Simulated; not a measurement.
CuZrSe₂, first-principles data

CuZrSe₂:
```xyz
4
Lattice="3.7183 0.0000 0.0000 -1.8592 3.2202 0.0000 0.0000 0.0000 6.1862" Properties=species:S:1:pos:R:3 pbc="T T T"
Se     1.8592     1.0734     4.5146
Zr     0.0000     0.0000     0.0000
Se     0.0000     2.1468     1.6716
Cu     0.0000     0.0000     3.0931
```

Space group P-3m1 (No. 164); conventional cell a = b = 3.7183 Å, c = 6.1862 Å, α = β = 90.00°, γ = 120.00°.

Method: the unnamed program at the PBE+D3(BJ) level (PAW). The cell and atoms are relaxed at this level. Other levels are named where they apply.

### Cell and energy

```
Property                                                      Result
-----------------------------------------------------  -------------
Volume per atom                                             18.52 Å³
Density                                                   7.01 g/cm³
Formation energy from the elements (no fitted shifts)  -871 meV/atom
```

### Electronic structure

```
Item                                                                         Value
------------------------------------  --------------------------------------------
Electronic character                                             metallic (no gap)
Density of states at the Fermi level  0.41 states/eV per atom (mean over ±0.08 eV)
Gap with spin–orbit coupling                                       none (metallic)
```

### Mechanics

```
Quantity                                                                                                      Value
--------------------------------------------  ---------------------------------------------------------------------
Bulk modulus (Birch–Murnaghan fit)                                                                        100.0 GPa
Pressure derivative B′                                                                                          4.9
Elastic constants (relaxed ions, GPa)         C11 = 148, C12 = 68.2, C13 = 75.8, C14 = -11.4, C33 = 167, C44 = 45.0
Mechanical stability                                                         stable (all eigenvalues of C positive)
Hill bulk and shear moduli                                                                       100.0 and 40.9 GPa
Young's modulus                                                                                             108 GPa
Poisson's ratio                                                                                                0.32
Debye temperature from the elastic constants                                                                  304 K
```

### Phonons

```
Quantity                                        Value
-----------------------------  ----------------------
Highest zone-centre frequency                231 cm⁻¹
Zone-centre stability          no imaginary mode at Γ
```

### Charges

```
Item                                   Result
-------------  ------------------------------
Bader charges  Se -1.00, Zr +1.61, Cu +0.39 e
```

A made-up cell: these elements were put on the sites of a structure type; neither database checked (COD, Materials Project) lists it. Its standing as an ambient phase is unchecked. The cell was relaxed with PBE+D3(BJ) under the symmetry of its start. No spin polarisation was allowed. With an odd number of electrons in the cell and no spin polarisation, the count alone makes it a metal. As this level gives no gap, shear constants depend on the k-mesh and smearing (Fermi–Dirac, 0.1 eV here). As this level gives no gap, phonon frequencies hold no LO–TO term and depend on the k-mesh and smearing (Fermi–Dirac, 0.1 eV here). The references are the lowest solids computed at this level, not always the standard phases. Spin–orbit coupling is left out wherever it is not named.

Potentials: the later of the program's two PAW sets.
